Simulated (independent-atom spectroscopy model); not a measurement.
Simulated for a thin foil from relativistic binary-encounter-Bethe cross sections with tabulated yields, Coster-Kronig feeding and branching; no absorption or detector response. Only a fixed set of main lines is modelled (Kα, Kβ; from Sc Lℓ, Lη, Lα, Lβ1-4,6,15, Lγ1-3; from Gd Mα and Mβ, which are rough), and Siegbahn partners within 80 eV are merged at their weighted mean. Lines under 0.5 % are left out. Conditions: 120 keV beam, spectrum up to 20 keV.

Task: Every element of the compound shows at least one peak. Which elements are present, and in what ratio?

```
energy (keV)  relative intensity
       0.183                 6.3
       1.837               100.0
       1.901                31.0
       7.604                 1.7
       8.646                36.3
       9.845                 2.2
      10.010                15.2
      10.159                 2.7
      10.274                 6.5
      11.685                 2.9
      12.050                 1.3
```

In this model the signal per atom, relative to the largest, is 0.190 for the peak at 0.183, 1.00 for the peak at 1.837.

Result: Re₃B. Assignments: 0.183 B Kα1,2, 1.837 Re Mα1,2, 1.901 Re Mβ, 7.604 Re Lℓ, 8.646 Re Lα1,2, 9.845 Re Lβ4, 10.010 Re Lβ1, 10.159 Re Lβ3, 10.274 Re Lβ2,15, 11.685 Re Lγ1, 12.050 Re Lγ2,3. Intensity over signal per atom gives B 6.3/0.190 ≈ 33, Re 100.0/1.00 ≈ 100, in the ratio 1 : 3.
